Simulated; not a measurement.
Q: ZnSe (rock salt, Fm-3m) is relaxed with the unnamed program at the LDA level (PAW). What lattice parameters of the conventional cell result?

A: a = 5.213 Å.

Q: Is it a metal or does it have a gap at this level?

A: No gap at this level.

This is a known high-pressure phase of the composition, computed here at zero pressure and temperature. Symmetry was held in the LDA relaxation; of distortions, only those at the zone centre were tested. Spin–orbit coupling is left out wherever it is not named.

Potentials: the earlier of the program's two PAW sets. The files were generated under PBE; for other functionals the program regenerates the frozen cores, and for LDA and PBEsol the local potential too.
